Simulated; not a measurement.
A distorted cell of SnTe (rock salt):

```
SnTe
1.0
    0.00000     3.20463     3.20463
    3.20463     0.00000     3.20463
    3.20463     3.20463     0.00000
Te Sn
1 1
Direct
  0.00000   0.00000   0.00000
  0.54993   0.54993   0.45007
```

Computed with PBE (plane waves to 420 eV, PAW, scalar-relativistic). k mesh 10×10×10 (Γ-centred), Fermi-Dirac smearing 0.05 eV. Energies are smeared free energies. Compression counts positive. SnTe was relaxed with its symmetry unable to fall. Spin-orbit coupling is left out, though Te is heavy. The PAW data are the program's earlier set.

Question: What forces act on the atoms (eV/Å, Cartesian)?

Answer: 
| atom | Fx | Fy | Fz |
|---|---|---|---|
| Te1 | 0.000 | 0.000 | 0.428 |
| Sn2 | 0.000 | 0.000 | -0.428 |

Question: What is the stress tensor (GPa)?

Answer: 
```
   0.25     0.00     0.00
   0.00     0.25     0.00
   0.00     0.00     3.30
```
The pressure, a third of the trace, is 1.27 GPa.

Question: In it atom 2 sits (0.000, 0.000, 0.320) Å away from its relaxed site. What is its energy relative to the relaxed cell?

Answer: 31.1 meV/cell.

(A displaced cell: forces are minus the slopes of the energy, force constants its curvatures, and phonons follow from these.)
